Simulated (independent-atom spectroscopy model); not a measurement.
Calculated thin-foil intensities (RBEB ionisation, xraylib yields and rates) for an ideal detector. Only a fixed set of main lines is modelled (Kα, Kβ; from Sc Lℓ, Lη, Lα, Lβ1-4,6,15, Lγ1-3; from Gd Mα and Mβ, which are rough), and Siegbahn partners within 80 eV are merged at their weighted mean. Lines under 0.5 % are left out. Conditions: 200 keV beam, spectrum up to 40 keV.

Question: Which composition gives this spectrum?

| energy (keV) | relative intensity |
| --- | --- |
| 0.525 | 27.1 |
| 2.307 | 98.2 |
| 2.464 | 6.1 |
| 4.453 | 4.0 |
| 4.929 | 1.2 |
| 5.031 | 100.0 |
| 5.489 | 44.1 |
| 5.497 | 6.7 |
| 5.593 | 10.1 |
| 5.660 | 0.90 |
| 5.851 | 16.4 |
| 6.327 | 7.4 |
| 6.610 | 4.0 |
| 35.550 | 5.8 |
| 36.026 | 10.6 |

In this model the signal per atom, relative to the largest, is 0.541 for the peak at 0.525, 0.982 for the peak at 2.307, 1.00 for the peak at 5.031.

A. Pr₂SO
B. PrSO
C. Pr₂S₂O
D. Pr₂SO₂

Answer: C. Assignments: 0.525 O Kα1,2, 2.307 S Kα1,2, 2.464 S Kβ1,3, 4.453 Pr Lℓ, 4.929 Pr Lη, 5.031 Pr Lα1,2, 5.489 Pr Lβ1, 5.497 Pr Lβ4, 5.593 Pr Lβ3, 5.660 Pr Lβ6, 5.851 Pr Lβ2,15, 6.327 Pr Lγ1, 6.610 Pr Lγ2,3, 35.550 Pr Kα2, 36.026 Pr Kα1. Intensity over signal per atom gives O 27.1/0.541 ≈ 50, S 98.2/0.982 ≈ 100, Pr 100.0/1.00 ≈ 100, in the ratio 1 : 2 : 2.
